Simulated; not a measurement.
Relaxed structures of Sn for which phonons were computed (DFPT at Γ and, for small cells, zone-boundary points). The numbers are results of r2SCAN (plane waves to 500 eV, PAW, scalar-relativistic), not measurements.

```csv
structure,"E − E(Fd-3m, cF8, diamond type) (eV/atom)",V (Å³/atom)
"P6/mmm, hP1, AFLOW prototype A_hP1_191_a (A_f, as in Sn)",0.13,27.59
"P6₃/mmc, hP2, hcp (Mg type)",0.23,26.92
"I4₁/amd, tI4, AFLOW prototype A_tI4_141_a (A5, as in Sn)",0.12,27.56
"Im-3m, cI2, bcc (W type)",0.25,26.83
"Pm-3m, cP1, AFLOW prototype A_cP1_221_a (A_h)",0.15,28.48
```

Question: Which of them are dynamically unstable at the sampled points?

Answer: 
- P6/mmm, hP1, AFLOW prototype A_hP1_191_a (A_f, as in Sn): nothing beyond 15i cm⁻¹
- P6₃/mmc, hP2, hcp (Mg type): weakly unstable, which may be the coarse k-mesh's doing, lowest mode about 25i cm⁻¹
- I4₁/amd, tI4, AFLOW prototype A_tI4_141_a (A5, as in Sn): nothing beyond 15i cm⁻¹
- Im-3m, cI2, bcc (W type): weakly unstable, which may be the coarse k-mesh's doing, lowest mode about 30i cm⁻¹
- Pm-3m, cP1, AFLOW prototype A_cP1_221_a (A_h): nothing beyond 15i cm⁻¹

The lowest structure calculated, Fd-3m, cF8, diamond type, is not among these; it lies 0.12 eV/atom below the lowest of them. 2 runs with a doubtful electronic state, a coarser numerical grid, an end not at rest or a source that can't be used are left out. Each run could gain symmetry but not lose that of its start, so entries can be saddle points. From databases, or of a type measured for this composition: I4₁/amd, tI4, AFLOW prototype A_tI4_141_a (A5, as in Sn); the others are generated cells (placed on structure types, drawn at random, substituted or restacked) that were not matched to a known phase here. Energies are at zero temperature and pressure, without zero-point motion. The runs use different k-meshes, so differences are rounded accordingly. No spin polarisation in the result.
